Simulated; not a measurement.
# zincblende-structured PaS

Method: PBEsol, scalar-relativistic; collinear spin; PAW, 420 eV, 10×10×10 k-mesh, Gaussian smearing of 0.05 eV; PAW files: the program's generated set soft_2.

```xyz
2
Lattice="0.0000 3.0382 3.0382 3.0382 0.0000 3.0382 3.0382 3.0382 0.0000" Properties=species:S:1:pos:R:3 pbc="T T T"
Pa    0.0000    0.0000    0.0000
S     1.5191    1.5191    1.5191
```

This is a trial structure: such lanthanide and actinide compounds mostly take the rock-salt structure.

Magnetic state: ferromagnetic, site spin moments Pa 0.65 μB.

Cell and atoms are those of this level's equilibrium.

The cell has space group F-43m (read at 0.01 Å). In it the stress is 0.00, 0.00, 0.00, 0.00, 0.00, 0.00 GPa and the largest force component 0.000 eV/Å. Each change below starts from this cell, without further relaxation. Stress is in GPa, positive in compression, in the order xx, yy, zz, yz, xz, xy; energies are counted from the cell above and are free energies with the smearing's entropy, which match forces and stress in a metal.

Problem. What stress follows from an engineering strain of 1 % in yy, atoms carried along?

Solution. -0.82, -0.77, -0.82, 0.00, 0.00, 0.00 GPa; the energy changes by 1.3 meV per cell.
The stress across the strain changes more than along it (C12 over C11 with clamped atoms), which a stable cubic crystal can't show: the cell is unstable or the mesh too coarse.
The change of the stress over the strain gives a clamped-atom stiffness of about 76 GPa for this component, a secant value that lies under the elastic constant in tension and over it in compression, by several per cent for each per cent of strain.
In a harmonic crystal the energy would rise by V(½Cε² − σ₀ε), with σ₀ the stress of the unstrained cell, = 1.3 meV, which matches.

1 further change ended in another electronic state and is left out.

Scalar-relativistic only: spin–orbit splittings of the heavy atoms' levels are missing. The run wasn't fully tested for a lower electronic state. Site moments are of spin, integrated over atomic spheres. No antiparallel order was tried.

Run times: of two timed runs behind this (inputs of 2 atoms), the shorter needed 17 s of wall time and the longer 22 s, on 4 threads of Arm Neoverse N1. Among them: PBEsol single point, 17 s. Launch command: `dft run input.yaml --threads 4 --pin off --max-ram 4096MiB --backend cpu --events-out ev --progress --plain --runs-dir out`. The hosts were shared, and the program was a development build.
